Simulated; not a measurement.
Ca2ZnN2 in space group I4/mmm (No. 139; Zn on 2a, Ca on 4e, N on 4e), the unnamed program at the PBE level (PAW). The conduction-band minimum lies on the S0–Γ line, 6 % of the way from S0, with 4 equivalent valleys. Second derivatives d²E/dk² of the lowest band at one valley (eV·Å²), along Cartesian directions:

```json
[
 {"direction": "[100]", "d²E/dk²": "5.248"},
 {"direction": "[010]", "d²E/dk²": "12.73"},
 {"direction": "[001]", "d²E/dk²": "0.4548"},
 {"direction": "[110]", "d²E/dk²": "8.992"},
 {"direction": "[101]", "d²E/dk²": "2.853"},
 {"direction": "[011]", "d²E/dk²": "6.589"}
]
```

### Question
Find the principal effective masses, the density-of-states mass and the conductivity mass.

### Answer
Off-diagonal terms follow from H_xy = H[110] − (H_xx + H_yy)/2, and m*/mₑ = 7.620 eV·Å² over each eigenvalue: 0.60, 1.5, 17. One valley's DOS mass (m₁m₂m₃)^(1/3) = 2.4, conductivity mass 3/(Σ 1/mᵢ) = 1.2 mₑ.

### Question
What effective density of states Nc follows at 300 K for parabolic valleys?

### Answer
Nc = 2.509e19 × 4 × (2.4)^(3/2) ≈ 3.7e20 cm⁻³.

The workflow started from an entry of the Crystallography Open Database (COD). Whether it is the stable phase at ambient conditions was not checked. The PBE relaxation kept the symmetry of its start; its stability against distortions is not shown here.

Potentials: the later of the program's two PAW sets.

Edges and masses are those of Kohn–Sham bands, whose gap is no quasiparticle gap.
